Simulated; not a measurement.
The relaxed structure here is a generated cell of Bi: the first start was made by placing the elements on the sites of a structure type, and the end was not matched to a known phase here, so it may be hypothetical. Known forms of Bi include space group No. 166.

The end point of a relaxation of Bi. Space group P4₂/m (No. 84). All values below come from PBE (plane waves to 420 eV, PAW, scalar-relativistic).

```xyz
8
Lattice="6.5007 0.0000 0.0000 0.0000 6.5007 0.0000 0.0000 0.0000 6.2953" Properties=species:S:1:pos:R:3 pbc="T T T"
Bi     0.0000     0.0000     1.5738
Bi     0.0000     0.0000     4.7215
Bi     3.7328     4.9185     0.0000
Bi     2.7679     1.5822     0.0000
Bi     1.5822     3.7328     3.1476
Bi     4.9185     2.7679     3.1476
Bi     0.0000     3.2504     0.0000
Bi     3.2504     0.0000     3.1476
```

```yaml
volume_per_atom: 33.25 Å³
band_gap: no gap (metallic)
Density of states at the Fermi level: about 0.77 states/eV/atom (0.05 eV Fermi–Dirac broadening, 7×7×8 k-mesh)
shortest_distances: Bi–Bi 3.15 Å
k-mesh: 7×7×8
```

Band energies at high-symmetry points (eV from the Fermi level; labels of this space group; no spin-orbit coupling), from −5 eV up to 2.0 eV:

| point | energies |
|---|---|
| Γ | -4.06 -4.06 -4.06 -4.03 -3.36 -2.37 -2.37 -2.36 -1.83 -1.50 -1.50 -1.08 0.38 0.67 0.67 1.14 1.14 1.62 |
| X | -4.61 -4.30 -4.20 -3.52 -3.41 -3.01 -2.42 -1.21 -1.09 -0.88 -0.50 -0.20 0.23 0.39 0.64 1.17 1.37 1.71 |
| M | -4.88 -3.79 -3.79 -2.67 -2.50 -2.05 -2.05 -1.98 -1.40 -1.40 -1.30 -0.52 0.09 1.21 1.44 1.44 1.52 1.81 1.81 1.97 |
| Z | -4.07 -4.07 -3.37 -3.37 -3.26 -3.26 -2.12 -2.12 -1.37 -1.37 -0.18 -0.18 0.28 0.28 1.06 1.06 1.57 1.57 |
| R | -4.29 -4.08 -4.06 -3.54 -2.36 -1.76 -1.54 -1.27 -1.10 -0.70 -0.49 -0.32 -0.28 1.03 1.18 1.23 1.77 1.85 1.89 |
| A | -2.65 -2.65 -2.65 -2.65 -2.16 -2.16 -1.84 -1.84 -0.74 -0.74 -0.19 -0.19 -0.05 -0.05 0.41 0.41 0.76 0.76 1.30 1.30 1.84 1.84 |

No spin polarisation in the result.

The run could not lose the symmetry of its start: the end is stationary, and may be a saddle point rather than a minimum.

It was reached from a disturbed copy of a Pm-3n (No. 223) cell, against which it lies -0.03 eV/atom.
